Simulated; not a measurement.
A starting guess for KI:

```
CELL_PARAMETERS angstrom
      0.00000     3.52455     3.52455
      3.52455     0.00000     3.52455
      3.52455     3.52455     0.00000
ATOMIC_POSITIONS crystal
  K  0.00000 0.00000 0.00000
  I  0.50000 0.50000 0.50000
```

### Question
What pressure does PBE in a plane-wave PAW code find here?

### Answer
0.7 GPa.

### Question
Cell and atoms are relaxed under the start's symmetry. What changes?

### Answer
The volume grows by 5.4 % and the energy changes by -5 meV/atom; space group Fm-3m. Structure at the end of this first relaxation, on a coarse k-mesh:
```
CELL_PARAMETERS angstrom
      0.00000     3.58737     3.58737
      3.58737     0.00000     3.58737
      3.58737     3.58737     0.00000
ATOMIC_POSITIONS crystal
  K  0.00000 0.00000 0.00000
  I  0.50000 0.50000 0.50000
```

The cell was relaxed with PBE under the symmetry of its start. Scalar-relativistic: spin–orbit coupling is off unless named, which matters more the heavier the elements.

Potentials: the later of the program's two PAW sets.
